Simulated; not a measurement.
## Sn₃Te and its competing phases

Computed with DFT PBE, scalar-relativistic, plane waves, PAW. All cells share a 420 eV cutoff and Γ-centred k meshes spaced at most about 0.3 Å⁻¹ (about 0.25 or finer for metals, 2π included). No spin polarisation.

Energies over the elements count from the elements' standard structures at the same level, with no fitted energy shifts. The references include grey tin.

These are static total energies at zero pressure. Spin–orbit coupling, which can matter for Te, is left out. The reference form of Te is held partly by dispersion forces, which this level lacks.

The competitors are the elements and 3 reference phases of this chemical system (from databases or known types: Sn3Te, SnTe, SnTe3), relaxed at the same level; other known phases may be missing.

The candidate was reached from: Ta3Sn type (Pm-3n).

```cif
data_structure
_symmetry_space_group_name_H-M 'P 1'
_symmetry_Int_Tables_number 1
_cell_length_a 6.1734
_cell_length_b 6.1734
_cell_length_c 6.1734
_cell_angle_alpha 90.000
_cell_angle_beta 90.000
_cell_angle_gamma 90.000
_cell_volume 235.28
loop_
_atom_site_label
_atom_site_type_symbol
_atom_site_fract_x
_atom_site_fract_y
_atom_site_fract_z
_atom_site_occupancy
Sn1 Sn 0.25000 0.00000 0.50000 1
Sn2 Sn 0.75000 0.00000 0.50000 1
Sn3 Sn 0.00000 0.50000 0.25000 1
Sn4 Sn 0.00000 0.50000 0.75000 1
Sn5 Sn 0.50000 0.75000 0.00000 1
Sn6 Sn 0.50000 0.25000 0.00000 1
Te1 Te 0.00000 0.00000 0.00000 1
Te2 Te 0.50000 0.50000 0.50000 1
```

Question: Is it stable, and against what?

Answer: Not stable. Its formation energy is 0.124 eV/atom. The lowest competing mixture at this composition is this:

```tsv
phase	space group	source	share of atoms	ΔE_f (eV/atom)
Sn	-	element	0.5000	0.000
SnTe	Fm-3m (No. 225)	Materials Project	0.5000	-0.288
```

The mixture lies at -0.144 eV/atom, and the candidate lies 0.27 eV/atom above it. The candidate matches no cell in the subsets of the Crystallography Open Database and the Materials Project at hand. A phase this far over the hull is unlikely to be made. It has the A15 type.
